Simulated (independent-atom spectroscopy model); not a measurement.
**Ba₂Tb₂Ti₂Cu₂O₁₁: electron backscattering and penetration**

Material: Ba₂Tb₂Ti₂Cu₂O₁₁, density 6.76 g/cm³ (from a DFT-relaxed cell). Monte Carlo simulation with 6000 electron tracks, free-atom Dirac elastic cross sections and the Joy-Luo stopping power; no straggling, secondaries or channelling.

Beam tilt 0° from the normal.

```csv
beam (keV),backscatter coefficient,mean exit energy / beam energy,depth holding 99 % of tracks (nm),median deposition depth (nm),radius holding 90 % of exits (nm)
7,0.33,0.71,260,79,130
20,0.34,0.71,1400,420,770
30,0.36,0.72,2700,810,1500
```

Run: 2.0 s of CPU time on 1 thread of Intel(R) Xeon(R) Processor @ 2.60GHz (shared host), peak memory 0.87 GiB.
